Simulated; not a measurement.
MgZn3S4 and its competing phases

Method: DFT PBE, scalar-relativistic, plane waves, PAW. All cells share a 420 eV cutoff and Γ-centred k meshes spaced at most about 0.3 Å⁻¹ (about 0.25 or finer for metals, 2π included). No spin polarisation.

Energies over the elements count from the elements' standard structures at the same level, with no fitted energy shifts.

All energies are static (0 K, no zero-point motion). The reference form of S is held partly by dispersion forces, which this level lacks.

The competitors are the elements and 13 reference phases of this chemical system (from databases or known types, among them Mg2Zn, Mg2Zn11, Mg3Zn, Mg5Zn, MgS, MgS2, MgS3, MgZn), relaxed at the same level; some compounds that the Crystallography Open Database lists (Mg21Zn25, Mg4Zn7) aren't among them, so the margin is a lower bound.

The candidate was reached from: Mg and Zn ordered on rock salt sites.

```cif
data_structure
_symmetry_space_group_name_H-M 'Cmmm'
_symmetry_Int_Tables_number 65
_cell_length_a 7.2669
_cell_length_b 10.2636
_cell_length_c 3.6374
_cell_angle_alpha 90.000
_cell_angle_beta 90.000
_cell_angle_gamma 90.000
_cell_volume 271.29
loop_
_atom_site_label
_atom_site_type_symbol
_atom_site_symmetry_multiplicity
_atom_site_Wyckoff_symbol
_atom_site_fract_x
_atom_site_fract_y
_atom_site_fract_z
_atom_site_occupancy
Mg1 Mg 2 a 0.00000 0.00000 0.00000 1
Zn1 Zn 4 f 0.25000 0.25000 0.50000 1
Zn2 Zn 2 b 0.50000 0.00000 0.00000 1
S1 S 4 i 0.50000 0.75378 0.00000 1
S2 S 4 h 0.74605 0.00000 0.50000 1
```

The lowest competing mixture at this composition:

```
phase      space group         source  share of atoms  ΔE_f (eV/atom)
  MgS  Fm-3m (No. 225)  textbook type          0.2500          -1.444
  ZnS  F-43m (No. 216)            COD          0.7500          -0.822
```

Q: What are the hull's energy here, the candidate's formation energy and its margin?

A: The hull lies at -0.977 eV/atom, the weighted sum of the last column. The candidate has -0.728 eV/atom, which is at least 0.25 eV/atom above it. The candidate matches no cell in the subsets of the Crystallography Open Database and the Materials Project at hand. The margin is far too high for a likely synthesis.
